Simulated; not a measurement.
Input file for the program:

Input:
```yaml
crystal:
  lattice:
    - [3.691326542, 0.0, 0.0]
    - [-1.845663271, 3.1967825591, 0.0]
    - [0.0, 0.0, 6.0994650681]
  atoms:
    - { symbol: Zr, position: [0.0, 0.0, 0.0] }
    - { symbol: S, position: [0.6666666667, 0.3333333333, 0.7645025677] }
    - { symbol: S, position: [0.3333333333, 0.6666666667, 0.2354974323] }
kpoints:
  mp_grid: { grid: [9, 9, 5] }
  band_path:
    path:
      - [[0.0, 0.0, 0.0], [0.5, 0.0, 0.0], [0.3333333333, 0.3333333333, 0.0], [0.0, 0.0, 0.0], [0.0, 0.0, 0.5], [0.5, 0.0, 0.5], [0.3333333333, 0.3333333333, 0.5], [0.0, 0.0, 0.5]]  # Γ-M-K-Γ-A-L-H-A
      - [[0.5, 0.0, 0.5], [0.5, 0.0, 0.0]]  # L-M
      - [[0.3333333333, 0.3333333333, 0.5], [0.3333333333, 0.3333333333, 0.0]]  # H-K
      - [VBM, CBM]
    npoints: 12
hamiltonian:
  xc: r2scan
  pseudopotentials: { kind: paw }
scf:
  n_extra_bands: 8
  convergence: { dr2_threshold: 0.0000000001 }
  occupations: { method: fixed }
checkpoint: { write: static.run }
output:
  forces: true
  stress: true
  eigenvalues: true
  cutoff_correction: 700 eV
  dos:
    e_range: [-15.0, 12.0]
    de: 0.05
    nscf_kmesh: { grid: [13, 13, 7] }
    projected: { site_lists: { cell: [S, Zr] } }
```

Output (shortened):

```
Pseudopotential: Zr, paw, valence charge 12
Pseudopotential: S, paw, valence charge 6
Functional definition: r2SCAN
Crystal: 3 atoms, lattice volume = 71.976 Å³
Basis set: ecut = 500 eV, 1811 PW (Γ), exchange–correlation on 108×108×180 points (64 copies of the dense FFT grid, shifted against one another)
Bands: 20, of which v1, the nominal top of the filled ones, is band 12 counted from 1 (11 counted from 0)
Symmetry: 12 space group operations
Space group: P-3m1 (ITA 164), of the structure as read, at distance tolerance 4.2e-5 Å
k-points: 50 of 405
SCF iter   1: F=—  HF=-6012.026671 eV  |F-HF|=—  |Δ(HF+E_count)|=         —  Δρ=7.29e-3  dr2=7.86e-2  dr2_τ=3.49e-2  ethr=1.77e-3  ⟨swp⟩=5.0  Hψ=4645  notcnv=0  defer=297
preconditioner: auto → Resta (q_TF=auto, 2.272 Å⁻¹)
SCF iter   2: F=—  HF=-6012.046050 eV  |F-HF|=—  |Δ(HF+E_count)|=   1.94e-2  Δρ=3.33e-3  dr2=5.57e-3  dr2_τ=1.70e-3  ethr=3.27e-4  ⟨swp⟩=3.0  Hψ=2083  notcnv=0  defer=297
SCF iter   3: F=—  HF=-6012.046256 eV  |F-HF|=—  |Δ(HF+E_count)|=   2.06e-4  Δρ=1.42e-3  dr2=1.04e-3  dr2_τ=5.25e-5  ethr=2.32e-5  ⟨swp⟩=3.0  Hψ=1514  notcnv=0  defer=297
SCF iter   4: F=—  HF=-6012.046366 eV  |F-HF|=—  |Δ(HF+E_count)|=   1.10e-4  Δρ=1.69e-4  dr2=1.83e-5  dr2_τ=2.12e-6  ethr=4.35e-6  ⟨swp⟩=2.9  Hψ=1460  notcnv=0  defer=297
SCF iter   5: F=—  HF=-6012.046378 eV  |F-HF|=—  |Δ(HF+E_count)|=   1.15e-5  Δρ=3.61e-5  dr2=1.56e-6  dr2_τ=5.82e-8  ethr=7.62e-8  ⟨swp⟩=2.6  Hψ=1394  notcnv=0  defer=127
SCF iter   6: F=—  HF=-6012.046378 eV  |F-HF|=—  |Δ(HF+E_count)|=   1.18e-7  Δρ=1.00e-5  dr2=1.08e-7  dr2_τ=6.29e-9  ethr=6.50e-9  ⟨swp⟩=2.0  Hψ=1231  notcnv=0  defer=123
SCF iter   7: F=—  HF=-6012.046378 eV  |F-HF|=—  |Δ(HF+E_count)|=   3.21e-9  Δρ=2.36e-6  dr2=5.48e-9  dr2_τ=1.25e-10  ethr=4.48e-10  ⟨swp⟩=2.4  Hψ=1296  notcnv=0  defer=123
SCF iter   8: F=-6012.046378 eV  HF=-6012.046378 eV  |F-HF|=5.37e-11  |Δ(HF+E_count)|=   2.16e-9  Δρ=3.02e-7  dr2=7.12e-11  dr2_τ=3.86e-12  ethr=1.00e-12  ⟨swp⟩=9.6  Hψ=6511  notcnv=0
SCF 1 converged in 8 iterations: F = -6012.046378 eV  dr2 = 7.12e-11
NSCF: frozen V_eff on 34 k-points
NSCF: frozen V_eff on 34 k-points
NSCF: frozen V_eff on 34 k-points
NSCF: frozen V_eff on 34 k-points
NSCF: frozen V_eff on 15 k-points
NSCF: frozen V_eff on 8 k-points
NSCF: frozen V_eff on 17 k-points
NSCF: frozen V_eff on 17 k-points
NSCF: frozen V_eff on 14 k-points
NSCF: frozen V_eff on 26 k-points
NSCF: frozen V_eff on 10 k-points
NSCF: frozen V_eff on 124 k-points
NSCF: frozen V_eff on 126 k-points
SCF converged after 8 iterations
Free energy (F): -6012.046378 eV
Harris-Foulkes:  -6012.046378 eV  (|F-HF|=5.37e-11)
Internal energy: -6012.046378 eV  (E = F + TS)
E sigma→0 (E₀):  -6012.046378 eV
Estimated correction to a cutoff of 700 eV: -0.004893 eV
Fermi energy:    6.059851 eV
--- Per-component energies (eV) ---
  E_band       = -199.034978
  E_kinetic    = 544.870849
  E_local      = -1406.856941  (includes V_loc(G=0)·N_el)
  E_nonlocal   = 133.477100
  E_hartree    = 499.431175
  E_xc         = -340.074732
  E_vxc        = -400.930495  (∫ρ·V_xc dr)
  E_paw        = -4188.959827  (= ΣΔE_a)
  E_vpaw       = -89.690837  (= ΣTr[D̂ρ^β])
  E_aug_tail   = 0.000011  (compensation charges beyond the density's cutoff)
  E_vtau       = 21.232931  (kinetic-family band-sum trace: ∫τ·v_τ [+ j·A + Jᵃ·Aᵃ] dr)
  E_ewald      = -1253.549740
  E_core_change = -0.384275  (= ΣΔE_core)
  E_smearing   =  0.000000  (= −TS)
  E_closure    = 0.000000  (closes the sum)
  Σ components = -6012.046378   (vs F -6012.046378, Δ=0.00e0)
  [band-id]    e_kinetic+e_local+e_nonlocal+2·e_hartree+e_vxc+e_vpaw+e_augmentation_tail+e_vtau = -199.035030   (vs E_band -199.034978, Δ=-5.22e-5)
--- Forces (eV/Å), atoms counted from 1 ---
  atom   1  Zr     0.00000000     0.00000000     0.00000000
  atom   2  S      0.00000000     0.00000000    -0.00096161
  atom   3  S      0.00000000     0.00000000     0.00096161
  max |Σ_I F_I| component: 1.85e-17 eV/Å
--- Stress (GPa, compression-positive) ---
       -0.001205       0.000000       0.000000
        0.000000      -0.001205       0.000000
        0.000000       0.000000       0.004428
  P = ⅓ Tr σ = 0.0007 GPa (0.007 kbar)
--- Band table (eV; the first three rows and the last of 50) ---
  k-point 0: bands = ["-44.5613", "-21.9064", "-21.7575", "-21.7575", "-7.0175", "-5.5885", "1.8401", "3.2021", "3.2021", "5.9780", "5.9780", "5.9914", "7.9937", "7.9937", "8.8985", "11.4545", "11.4545", "12.6017", "12.6072", "16.2528"]
  k-point 1: bands = ["-44.5613", "-21.9065", "-21.7575", "-21.7575", "-6.9657", "-5.6726", "2.0767", "3.2106", "3.2106", "5.5085", "5.9475", "5.9475", "7.9858", "7.9858", "9.0639", "11.5423", "11.5423", "12.6707", "13.0817", "16.3187"]
  k-point 2: bands = ["-44.5613", "-21.9067", "-21.7575", "-21.7575", "-6.8664", "-5.8225", "2.5928", "3.2246", "3.2246", "4.6868", "5.8989", "5.8989", "7.9728", "7.9728", "9.2314", "11.6911", "11.6911", "12.9001", "14.0553", "15.9620"]
  k-point 49: bands = ["-44.5405", "-21.9334", "-21.9334", "-21.8405", "-5.7565", "-5.7565", "2.6462", "2.6462", "2.9553", "4.2556", "4.2643", "4.2643", "8.7303", "9.4224", "9.4224", "11.8589", "11.8589", "14.7786", "15.4056", "15.4056"]
```

Cost: roughly 30 core-seconds on shared cores.

The r²SCAN relaxation kept the symmetry of its start. The run is not spin-polarised. A crystal of weakly bound layers computed without a dispersion correction: the cell and the soft elastic constants depend strongly on that. Spin–orbit coupling is left out wherever it is not named.

Potentials: the later of the program's two PAW sets.

The program is a plane-wave DFT code.
